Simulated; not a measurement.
**Is this Ti₂Si₃ stable against decomposition?**

The calculation used an electronic-structure code, DFT PBE, scalar-relativistic, plane waves, PAW. All cells share a 420 eV cutoff and Γ-centred k meshes spaced at most about 0.3 Å⁻¹ (about 0.25 or finer for metals, 2π included). No spin polarisation.

The zero of energy is the elements' standard structures at the same level; no fitted shifts are applied.

All energies are static (0 K, no zero-point motion).

The competitors are the elements and 6 reference phases of this chemical system (from databases or known types: Ti3Si, Ti5Si, Ti5Si3, Ti5Si4, TiSi, TiSi2), relaxed at the same level; other known phases may be missing.

The candidate was reached from: Pr2O3 type (P-3m1).

```
Ti Si
1.0
     3.61796    0.00000    0.00000
    -1.80898    3.13324    0.00000
     0.00000    0.00000    7.18753
Ti Si
2 3
Cartesian
  0.0000 2.0888 1.4021
  1.8090 1.0444 5.7855
  0.0000 0.0000 0.0000
  0.0000 2.0888 4.1652
  1.8090 1.0444 3.0223
```

The lowest competing mixture at this composition:

| phase | space group | source | share of atoms | ΔE_f (eV/atom) |
| --- | --- | --- | --- | --- |
| TiSi | Pnma (No. 62) | Materials Project | 0.4000 | -0.774 |
| TiSi2 | Cmcm (No. 63) | Materials Project | 0.6000 | -0.566 |

Q: What are the hull's energy here, the candidate's formation energy and its margin?

A: The hull lies at -0.649 eV/atom, the weighted sum of the last column. The candidate has -0.464 eV/atom, which is 185 meV/atom above it. The candidate matches no cell in the subsets of the Crystallography Open Database and the Materials Project at hand. It is metastable at best. Whether it is a true minimum wasn't tested by phonons. It has the La2O3 (A sesquioxide) type. It holds Si–Si nets (shortest 2.38 Å).
